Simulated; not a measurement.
BeCdS₂:
```
CELL_PARAMETERS angstrom
      3.71808     0.00000     0.00000
     -1.85904     3.21995     0.00000
      0.00000     0.00000     6.35581
ATOMIC_POSITIONS crystal
  Cd 0.33333 0.66667 0.02078
  S  0.33333 0.66667 0.40979
  Be 0.66667 0.33333 0.50771
  S  0.66667 0.33333 0.83172
```

x, y and z are the axes in which the lattice vectors are written.

Problem. Give the high-frequency dielectric tensor and the Born effective charge tensors of the independent atoms from DFPT, PBEsol in a plane-wave PAW code.

Solution. 
ε∞:
```
5.67  0.00  0.00
0.00  5.67  0.00
0.00  0.00  6.44
```
Z* of atom 1 (Cd), rows: field, columns: displacement, in e:
```
1.85  0.00  0.00
0.00  1.85  0.00
0.00  0.00  2.13
```
Z* of atom 2 (S), rows: field, columns: displacement, in e:
```
-1.88   0.00   0.00
 0.00  -1.88   0.00
 0.00   0.00  -1.56
```
Z* of atom 3 (Be), rows: field, columns: displacement, in e:
```
1.73  0.00  0.00
0.00  1.73  0.00
0.00  0.00  1.95
```
Z* of atom 4 (S), rows: field, columns: displacement, in e:
```
-1.71   0.00   0.00
 0.00  -1.71   0.00
 0.00   0.00  -2.52
```

Space group P3m1. The start of the workflow was typed in or built on a structure type; neither database checked (COD, Materials Project) lists it. Whether it is the stable phase at ambient conditions was not checked. The PBEsol relaxation kept the symmetry of its start; whether a distortion lowers the energy is not shown. The volume moved by 22 % from the start of the relaxation. Spin–orbit coupling is left out wherever it is not named.

Potentials: the earlier of the program's two PAW sets. The files were generated under PBE; for other functionals the program regenerates the frozen cores, and for LDA and PBEsol the local potential too.
